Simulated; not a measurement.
**Is this Ti2Si stable against decomposition?**

The calculation used DFT PBE, scalar-relativistic, plane waves, PAW. All cells share a 420 eV cutoff and Γ-centred k meshes spaced at most about 0.3 Å⁻¹ (about 0.25 or finer for metals, 2π included). No spin polarisation.

Formation energies are uncorrected and refer to the elements' standard structures at the same level.

All energies are static (0 K, no zero-point motion).

The competitors are the elements and 4 reference phases of this chemical system (from databases or known types: Ti5Si3, Ti5Si4, TiSi, TiSi2), relaxed at the same level; other known phases may be missing.

The candidate was reached from: TbGa2 type (P6/mmm).

Space group P6/mmm (No. 191). a = 4.408 Å, b = 4.408 Å, c = 2.645 Å, α = 90.00°, β = 90.00°, γ = 120.00°
```csv
atom,site,symmetry,x,y,z
Ti,2d,-6m2,0.3333,0.6667,0.5000
Si,1a,6/mmm,0.0000,0.0000,0.0000
```

The lowest competing mixture at this composition:

```
 phase         space group             source  share of atoms  ΔE_f (eV/atom)
    Ti                   -            element          0.1111         -0.0055
Ti5Si3  P6_3/mcm (No. 193)  Materials Project          0.8889          -0.774
```

The lowest database cell of Ti (-0.0055) lies slightly below the reference, hence the non-zero entry.

**Question.** What are the hull's energy here, the candidate's formation energy and its margin?

**Answer.** The hull lies at -0.689 eV/atom, the weighted sum of the last column. The candidate has -0.217 eV/atom, which is 0.47 eV/atom above it. The candidate matches no cell in the subsets of the Crystallography Open Database and the Materials Project at hand. The margin is far too high for a likely synthesis.
